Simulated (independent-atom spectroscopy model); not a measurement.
**Angle-resolved photoemission from 2.1 nm Ru on Si**

Model calculation of the angle-resolved photoelectron peak ratio of a uniform film on a substrate, with effective attenuation lengths from TPP-2M inelastic mean free paths (nominal band gaps) corrected for elastic scattering by the single-scattering albedo, Dirac-Hartree-Slater cross sections, magic-angle geometry in the dipole approximation. Angles are from the surface normal. Film Ru (11.83 g/cm³) on Si (2.33 g/cm³), photon energy 1486.7 eV, peaks Ru 3d5/2 (film) and Si 2s (substrate).

Attenuation lengths: 1.28 nm for the film peak in the film, 1.40 nm for the substrate peak in the film and 2.75 nm in the substrate.

The ratio is R = R∞·[1 − exp(−d/(L_f cos θ))]/exp(−d/(L_s cos θ)), with L_f and L_s the first two lengths and R∞ = 4.999 the ratio of the bulk signals, which holds the third.

```
emission angle (°)  film/substrate ratio
                 0                  18.0
                10                  18.5
                20                  20.3
                30                  23.9
                40                  31.2
                45                  37.5
                50                  47.4
                55                  64.2
```
